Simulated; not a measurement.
With plane-wave PAW PBEsol, ZrPbO$_{3}$ in the cubic perovskite structure (Pm-3m) relaxes to a = 4.141 Å. Zr has 6 nearest neighbours from 2.07 Å (octahedral); O has 2 nearest neighbours from 2.07 Å (linear). Its formation energy from the elements is -2.43 eV/atom, with no fitted shifts.

It is gapped at this level: 2.34 eV (smallest direct gap 2.36 eV). The valence maximum lies at M and the conduction minimum at X (3 equivalent valleys). HSE06 on the same cell gives 3.48 eV. Gap from PBEsol with spin–orbit coupling: 2.01 eV. Electrons at the band edge weigh 0.19, 0.33, 0.33 mₑ (principal values).

An equation-of-state fit gives a bulk modulus of 169 GPa. The relaxed-ion elastic constants in GPa are C11 = 325, C12 = 91.8, C44 = 64.7. The elastic constants imply a Debye temperature near 437 K. Perturbation theory gives ε∞ = 6.96. Born charges are Zr +5.92, Pb +3.92, O -3.28 e. The phonon dispersion is unstable, down to 176i cm⁻¹. Without the LO–TO term the highest mode at Γ lies at 550 cm⁻¹.

The workflow started from a Materials Project entry (that database holds measured and hypothetical structures alike); the Crystallography Open Database copy checked does not list it. COD files the formula under space group No. 38, 55, so this cell is another polymorph or a model. Whether it is the stable phase at ambient conditions was not checked. The PBEsol relaxation kept the symmetry of its start. The run is not spin-polarised. The references are the lowest solids computed at this level, not always the standard phases (solids in place of the gases). Spin–orbit coupling is left out wherever it is not named.

Potentials: the later of the program's two PAW sets.
